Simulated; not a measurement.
**Relaxing WC-type PaS**

Level of theory: DFT, r²SCAN, scalar-relativistic, collinear spin; plane waves to 500 eV with PAW datasets, 12×12×10 k-mesh, Gaussian smearing of 0.05 eV. The datasets are the program's generated set soft_2.

This is a trial structure: such lanthanide and actinide compounds mostly take the rock-salt structure.

The first cell:

```cif
data_structure
_symmetry_space_group_name_H-M 'P 1'
_symmetry_Int_Tables_number 1
_cell_length_a 3.9498
_cell_length_b 3.9498
_cell_length_c 3.8548
_cell_angle_alpha 90.000
_cell_angle_beta 90.000
_cell_angle_gamma 120.000
_cell_volume 52.08
loop_
_atom_site_label
_atom_site_type_symbol
_atom_site_fract_x
_atom_site_fract_y
_atom_site_fract_z
_atom_site_occupancy
Pa1 Pa 0.00000 0.00000 0.00000 1
S1 S 0.66667 0.33333 0.50000 1
```

Starting moments (μB, in the order of the atoms): 2.0, 0.0.

The first steps of the search for zero pressure:

```csv
run,level,k-mesh,kind,V (Å³/atom),P (GPa),gap on the mesh (eV),largest moment (μB)
1,"PBE, 420 eV",6×6×6,fixed cell,26.04,-12.8,metal,0.92
```

(1) At which volume does r²SCAN reach zero pressure?

Answer:

(1) 21.69 Å³/atom, about 16.7 % under the start.

The steps that followed:

```csv
run,level,k-mesh,kind,V (Å³/atom),P (GPa),E − E(final) (meV/atom),gap on the mesh (eV),largest moment (μB)
2,"PBE, 420 eV",6×6×6,"shape and atoms relaxed, volume fixed",26.04,-13.3,–,metal,0.87
3,"PBE, 420 eV",6×6×6,"shape and atoms relaxed, volume fixed",24.74,-11.2,–,metal,0.59
4,"PBE, 420 eV",6×6×6,"shape and atoms relaxed, volume fixed",23.50,-7.7,–,metal,0.48
5,"PBE, 420 eV",6×6×6,"shape and atoms relaxed, volume fixed",22.33,-3.5,–,metal,0.42
6,"PBE, 420 eV",6×6×6,"shape and atoms relaxed, volume fixed",21.54,0.0,–,metal,0.42
7,r²SCAN,12×12×10,"shape and atoms relaxed, volume fixed",21.54,0.8,0.4,metal,0.19
8,r²SCAN,12×12×10,"shape and atoms relaxed, volume fixed",21.66,0.2,0.0,metal,0.20
9,r²SCAN,12×12×10,"shape and atoms relaxed, volume fixed",21.69,0.0,0.0,metal,0.20
```

The cell is relaxed to zero pressure at this level.

The final structure (symmetry read at 0.01 Å). The structure is hexagonal, space group P-6m2 (No. 187). Conventional cell: a = 3.624 Å, b = 3.624 Å, c = 3.815 Å, α = 90.00°, β = 90.00°, γ = 120.00°. Pa (site symmetry -6m2) has 6 S at 2.83 Å as nearest neighbours. Around S (site symmetry -6m2) lie 6 Pa at 2.83 Å. (Neighbours are counted to 15 % beyond the shortest distance.)

Among 5 magnetic starts the lowest energy, to 0.5 meV/atom, came from: ferromagnetic; antiferromagnetic, doubled cell, propagation vector (0, 0, 1/2); small parallel starting moments. The next state (antiferromagnetic, doubled cell, propagation vector (0, 1/2, 0)) lies 1.3 meV/atom higher. At the final geometry the gap, band path included, is zero (metallic) and the site spin moments are Pa 0.20 μB. Against the elements' standard states, run alike and uncorrected, the formation energy is -1.47 eV/atom. The runs in the table took roughly 10 core-minutes.

Spin–orbit coupling, which matters for such heavy elements, is left out. The run wasn't fully tested for a lower electronic state. Site moments are of spin, integrated over atomic spheres.

Hardware for the timed runs behind this: 2 threads of Arm Neoverse V1. The hosts were shared, and the program was a development build.
